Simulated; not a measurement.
Cd3AsI3:
```xyz
7
Lattice="7.4599 0.0000 0.0000 0.0000 4.5618 0.0000 -0.0183 0.0000 7.8376" Properties=species:S:1:pos:R:3 pbc="T T T"
Cd     4.4818     2.2809     6.7410
Cd     0.2656     0.0000     5.4315
Cd     0.5672     2.2809     0.9090
As     7.0238     2.2809     6.3859
I      7.0364     0.0000     2.5142
I      3.2741     0.0000     5.2835
I      3.3339     2.2809     1.4731
```

Relaxed with r²SCAN.

Problem. Give charges and volumes of the independent atoms from Bader basins, DFT-r²SCAN with PAW potentials.

Solution. 

```
atom  Bader charge (e)  Bader volume (Å³)
----  ----------------  -----------------
Cd1              +0.73               24.6
Cd2              +0.66               24.6
Cd3              +0.70               24.4
As4              -0.71               34.1
I5               -0.47               51.1
I6               -0.47               50.9
I7               -0.43               53.4
```

Space group Pm. The first step of the workflow began from a Materials Project structure, measured or hypothetical; the Crystallography Open Database copy checked does not list it. Whether it is the stable phase at ambient conditions was not checked. The r²SCAN relaxation kept the symmetry of its start; whether a distortion lowers the energy is not shown. Scalar-relativistic: spin–orbit coupling is off unless named, which matters more the heavier the elements.

Potentials: the later of the program's two PAW sets.
